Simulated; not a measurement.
Clean, relaxed (010) surface of ZrSi$_{2}$, space group Cmcm (No. 63) (top face towards +c; atoms held fixed, by place in the list: 1, 2, 3, 4, 5, 6):

```
CELL_PARAMETERS angstrom
3.65677 0.00000 0.00000
0.00000 3.67426 0.00000
0.00000 0.00000 31.57264
ATOMIC_POSITIONS crystal
Si 0.25000 0.50000 0.26922
Si 0.75000 0.00000 0.26943
Zr 0.75000 0.50000 0.33635
Si 0.25000 0.00000 0.35977
Si 0.75000 0.00000 0.40956
Zr 0.25000 0.50000 0.43297
Si 0.25000 0.00000 0.49992
Si 0.75000 0.50000 0.50014
Zr 0.75000 0.00000 0.56683
Si 0.25000 0.50000 0.59119
Si 0.75000 0.50000 0.64286
Zr 0.25000 0.00000 0.66154
Si 0.25000 0.50000 0.73172
Si 0.75000 0.00000 0.73134
```

All numbers below come from an electronic-structure code, DFT PBEsol, scalar-relativistic, plane waves, PAW. Settings: cutoff 420 eV, Γ-centred mesh 8×8×1 on the computed 14-atom cell, Gaussian smearing of 0.10 eV; no spin polarisation. A dipole correction removes the field between periodic images along c.

CH is adsorbed on the top face, one adsorbate per 13.4 Å², and relaxed from 3 starting sites (fractions of a and b). The adsorption energy is E(slab + adsorbate) − E(slab) − E(free adsorbate, spin-polarised where open-shell). Heights count from the highest slab atom after relaxation. Δφ is the top face's. Δp counts per cell along +c. Bonded neighbours lie within 1.25 times the sum of covalent radii (1.35 for H) and, on that scale, within 12 % of the closest. With the adsorbate the cell is lengthened along c to keep the vacuum.

| start | ends at | E_ads (eV) | height (Å) | shortest contact | Δφ (eV) | Δp (e·Å) | whole? |
| --- | --- | --- | --- | --- | --- | --- | --- |
| top (Si) at (0.25, 0.50) | (0.25, 0.50), 1 bonded neighbour (Si), largest slab move 0.7 Å | -4.11 | 0.80 | C–Si 1.72 Å | -1.75 | +0.129 | yes |
| hollow (Si-Si) at (0.75, 0.50) | (0.75, 0.50), 4 bonded neighbours (Si) | -6.65 | 0.95 | C–Si 2.06 Å | -2.46 | +0.181 | yes |
| bridge (Si-Si) at (0.50, 0.25) | (0.68, 0.43), 2 bonded neighbours (Si) | -6.71 | 0.98 | C–Si 1.92 Å | -2.47 | +0.181 | yes |

Among the sites tried, the lowest end comes from the bridge (Si-Si) at (0.50, 0.25) start; other sites may lie lower.

Each end is the local minimum or symmetric point that its start leads to.

The adsorbed runs have no spin polarisation, so weakly bound open-shell ends lie too high.

Wall-clock times, where recorded: PBEsol relaxation (5 runs, 2 to 16 atoms), 2.2 to 12 min each on 1 to 2 threads; PBEsol cell relaxation (6 atoms), 9 min on one thread. They ran on various Arm Neoverse and Intel Xeon processors (where recorded). Launch command of the longest: `dft run input.yaml --threads 2 --pin off --max-ram 5120MiB --backend cpu --events-out ev --progress --plain --runs-dir out`. This isn't a like-for-like benchmark. Some hosts were shared, and the program was a development build.
